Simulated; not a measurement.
SbPt (CsCl type, Pm-3m) under volume change, the unnamed program at the PBEsol level (PAW), scaled uniformly.

```
V (Å³/atom)  E − E(relaxed) (meV/atom)     P (GPa)
-----------  -------------------------  ----------
17.469                            84.0       17.13
18.045                      (withheld)  (withheld)
18.620                             8.2        4.71
19.196                             0.0        0.00
19.772                             7.5       -4.08
20.348                            28.6       -7.52
20.924                      (withheld)  (withheld)
```

Question: Complete the blanks.

Answer: 
- 20.924, E − E(relaxed) (meV/atom): 60.9
- 20.924, P (GPa): -10.39
- 18.045, E − E(relaxed) (meV/atom): 35.0
- 18.045, P (GPa): 10.34

Question: What does a third-order Birch–Murnaghan fit give for V₀, B₀ and B′?

Answer: V₀ = 19.19 Å³/atom, B₀ = 146 GPa, B′ = 4.6.

A made-up cell: these elements were put on the sites of a structure type; neither database checked (COD, Materials Project) lists it. COD files the formula under space group No. 194. Its standing as an ambient phase is unchecked. The cell was relaxed with PBEsol under the symmetry of its start. At this level the phase is mechanically unstable. No spin polarisation was allowed. Spin–orbit coupling is left out wherever it is not named.

Potentials: the earlier of the program's two PAW sets. The files were generated under PBE; for other functionals the program regenerates the frozen cores, and for LDA and PBEsol the local potential too.
